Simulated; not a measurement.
A run. Input:

Input:
```yaml
crystal:
  lattice:
    - [2.2814956704, -2.2820173422, 0.0]
    - [2.2814956704, 2.2820173422, 0.0]
    - [0.0, 0.0, 3.226898352]
  atoms:
    - { symbol: W, position: [0.5, 0.5, 0.0] }
    - { symbol: Ta, position: [0.0, 0.0, 0.5] }
kpoints:
  mp_grid: { grid: [13, 13, 13] }
  band_path:
    path:
      - [[0.0, 0.0, 0.0], [-0.5, 0.5, 0.0], [-0.4998857125, 0.5001142875, 0.0]]  # Γ-Y-C_0
      - [[0.4998857125, 0.4998857125, 0.0], [0.0, 0.0, 0.0], [0.0, 0.0, 0.5], [0.4998857125, 0.4998857125, 0.5]]  # Σ_0-Γ-Z-A_0
      - [[-0.4998857125, 0.5001142875, 0.5], [-0.5, 0.5, 0.5], [-0.5, 0.5, 0.0]]  # E_0-T-Y
      - [[0.0, 0.0, 0.0], [0.0, 0.5, 0.0], [0.0, 0.5, 0.5], [0.0, 0.0, 0.5], [-0.5, 0.5, 0.5]]  # Γ-S-R-Z-T
    npoints: 10
hamiltonian:
  xc: r2scan
  pseudopotentials: { paw: { folder: ./paw }, kind: paw }
scf:
  n_extra_bands: 8
  convergence: { dr2_threshold: 0.0000000001 }
  occupations: { method: gaussian, width: 0.1 }
checkpoint: { write: metal.run }
output:
  forces: true
  stress: true
  eigenvalues: true
  cutoff_correction: 700 eV
  dos:
    e_range: [-15.0, 12.0]
    de: 0.05
    nscf_kmesh: { grid: [19, 19, 19] }
    projected: { site_lists: { cell: [Ta, W] } }
```

Output (shortened):

```
Pseudopotential: W, paw, valence charge 14
Pseudopotential: Ta, paw, valence charge 13
Functional definition: r2SCAN
Crystal: 2 atoms, lattice volume = 33.601 Å³
Basis set: ecut = 500 eV, 847 PW (Γ), exchange–correlation on 96×96×96 points (64 copies of the dense FFT grid, shifted against one another)
Bands: 22, of which v1, the nominal top of the filled ones, is band 14 counted from 1 (13 counted from 0)
Symmetry: 8 space group operations
Space group: Cmmm (ITA 65), of the structure as read, at distance tolerance 3.2e-5 Å
k-points: 343 of 2197
SCF iter   1: F=—  HF=-20344.578207 eV  |F-HF|=—  |Δ(HF+E_count)|=         —  Δρ=9.62e-2  dr2=5.70e0  dr2_τ=2.96e-1  ethr=3.10e-3  ⟨swp⟩=5.2  Hψ=34434  notcnv=0  defer=26
preconditioner: auto → none
SCF iter   2: F=—  HF=-20343.593304 eV  |F-HF|=—  |Δ(HF+E_count)|=   9.85e-1  Δρ=3.12e-2  dr2=2.69e-1  dr2_τ=2.27e-1  ethr=3.10e-3  ⟨swp⟩=2.5  Hψ=15310  notcnv=0  defer=862
SCF iter   3: F=—  HF=-20343.631346 eV  |F-HF|=—  |Δ(HF+E_count)|=   3.80e-2  Δρ=1.49e-2  dr2=8.02e-2  dr2_τ=1.52e-2  ethr=9.95e-4  ⟨swp⟩=3.0  Hψ=13322  notcnv=0  defer=862
SCF iter   4: F=—  HF=-20343.631799 eV  |F-HF|=—  |Δ(HF+E_count)|=   4.53e-4  Δρ=4.00e-3  dr2=2.94e-3  dr2_τ=4.30e-4  ethr=2.97e-4  ⟨swp⟩=2.3  Hψ=10431  notcnv=0  defer=862
SCF iter   5: F=—  HF=-20343.633227 eV  |F-HF|=—  |Δ(HF+E_count)|=   1.43e-3  Δρ=6.40e-4  dr2=1.06e-4  dr2_τ=1.25e-5  ethr=1.09e-5  ⟨swp⟩=2.3  Hψ=9356  notcnv=0  defer=862
SCF iter   6: F=—  HF=-20343.633254 eV  |F-HF|=—  |Δ(HF+E_count)|=   2.66e-5  Δρ=8.18e-5  dr2=1.21e-6  dr2_τ=3.70e-7  ethr=3.92e-7  ⟨swp⟩=2.0  Hψ=10485  notcnv=0  defer=862
SCF iter   7: F=—  HF=-20343.633254 eV  |F-HF|=—  |Δ(HF+E_count)|=   4.97e-8  Δρ=8.13e-6  dr2=3.10e-8  dr2_τ=3.73e-9  ethr=4.49e-9  ⟨swp⟩=2.1  Hψ=10124  notcnv=0  defer=862
SCF iter   8: F=—  HF=-20343.633254 eV  |F-HF|=—  |Δ(HF+E_count)|=   1.40e-9  Δρ=2.27e-6  dr2=3.58e-9  dr2_τ=1.03e-10  ethr=1.15e-10  ⟨swp⟩=2.0  Hψ=10484  notcnv=0  defer=862
SCF iter   9: F=-20343.633254 eV  HF=-20343.633254 eV  |F-HF|=7.28e-12  |Δ(HF+E_count)|=  4.22e-10  Δρ=3.04e-7  dr2=3.33e-11  dr2_τ=3.04e-12  ethr=1.00e-12  ⟨swp⟩=9.4  Hψ=34186  notcnv=0
SCF 1 converged in 9 iterations: F = -20343.633254 eV  dr2 = 3.33e-11
NSCF: frozen V_eff on 114 k-points
NSCF: frozen V_eff on 1000 k-points
SCF converged after 9 iterations
Free energy (F): -20343.633254 eV
Harris-Foulkes:  -20343.633254 eV  (|F-HF|=7.28e-12)
Internal energy: -20343.624672 eV  (E = F + TS)
E sigma→0 (E₀):  -20343.628963 eV
Entropy (-TS):   -0.008582 eV (-4.291 meV/atom)
Estimated correction to a cutoff of 700 eV: -0.004901 eV
Fermi energy:    19.946387 eV
--- Per-component energies (eV) ---
  E_band       = -215.461915
  E_kinetic    = 817.196458
  E_local      = -1095.359249  (includes V_loc(G=0)·N_el)
  E_nonlocal   = -34.790520
  E_hartree    = 429.388348
  E_xc         = -556.044169
  E_vxc        = -513.019325  (∫ρ·V_xc dr)
  E_paw        = -16940.721212  (= ΣΔE_a)
  E_vpaw       = -274.563283  (= ΣTr[D̂ρ^β])
  E_aug_tail   = 0.000112  (compensation charges beyond the density's cutoff)
  E_vtau       = 26.297326  (kinetic-family band-sum trace: ∫τ·v_τ [+ j·A + Jᵃ·Aᵃ] dr)
  E_ewald      = -2961.949749
  E_core_change = -1.344692  (= ΣΔE_core)
  E_smearing   = -0.008582  (= −TS)
  E_closure    = 0.000000  (closes the sum)
  Σ components = -20343.633254   (vs F -20343.633254, Δ=0.00e0)
  [band-id]    e_kinetic+e_local+e_nonlocal+2·e_hartree+e_vxc+e_vpaw+e_augmentation_tail+e_vtau = -215.461786   (vs E_band -215.461915, Δ=1.30e-4)
--- Forces (eV/Å), atoms counted from 1 ---
  atom   1  W      0.00000000     0.00000000     0.00000000
  atom   2  Ta     0.00000000     0.00000000     0.00000000
  max |Σ_I F_I| component: 0.0 eV/Å
--- Stress (GPa, compression-positive) ---
        0.009522       0.000000       0.000000
        0.000000      -0.010277       0.000000
        0.000000       0.000000      -0.000718
  P = ⅓ Tr σ = -0.0005 GPa (-0.005 kbar)
--- Band table (eV; the first three rows and the last of 343) ---
  k-point 0: bands = ["-54.9991", "-48.8049", "-18.5663", "-18.5662", "-18.5661", "-14.5194", "-14.5193", "-14.5192", "11.1548", "15.3749", "15.3749", "20.1025", "20.1046", "20.1066", "23.8861", "23.8861", "26.7703", "26.7728", "26.7753", "29.2006", "29.2021", "29.2036"]
  k-point 1: bands = ["-54.9986", "-48.8044", "-18.5756", "-18.5629", "-18.5628", "-14.5406", "-14.5218", "-14.5217", "11.3008", "15.4517", "15.4875", "20.0812", "20.0852", "20.1696", "23.6428", "23.9654", "26.0039", "26.0080", "26.6279", "28.7434", "30.1243", "30.1282"]
  k-point 2: bands = ["-54.9970", "-48.8030", "-18.6016", "-18.5535", "-18.5534", "-14.5994", "-14.5286", "-14.5285", "11.7277", "15.6811", "15.7962", "20.0331", "20.0365", "20.3625", "22.9875", "24.1879", "24.7719", "24.7751", "26.2208", "27.6821", "31.8249", "31.8295"]
  k-point 342: bands = ["-54.9741", "-48.7722", "-18.6934", "-18.6897", "-18.6896", "-14.8163", "-14.8163", "-14.8103", "17.6645", "17.9035", "17.9045", "18.3730", "18.3744", "18.3797", "24.1846", "24.1847", "25.7426", "25.7427", "27.5275", "28.7768", "32.5093", "32.9378"]
```

Cost: around 70 core-seconds (rough) on shared cores.

Space group Pm-3m (CsCl type). The start of the workflow was typed in or built on a structure type; neither database checked (COD, Materials Project) lists it. Its standing as an ambient phase is unchecked. The r²SCAN relaxation kept the symmetry of its start; its stability against distortions is not shown here. The run is not spin-polarised. Point labels and valley counts follow the cell and symmetry of the run, lower than the named group. Spin–orbit coupling is left out wherever it is not named.

Potentials: the earlier of the program's two PAW sets. The files were generated under PBE; for other functionals the program regenerates the frozen cores, and for LDA and PBEsol the local potential too.

The program is a plane-wave DFT code.
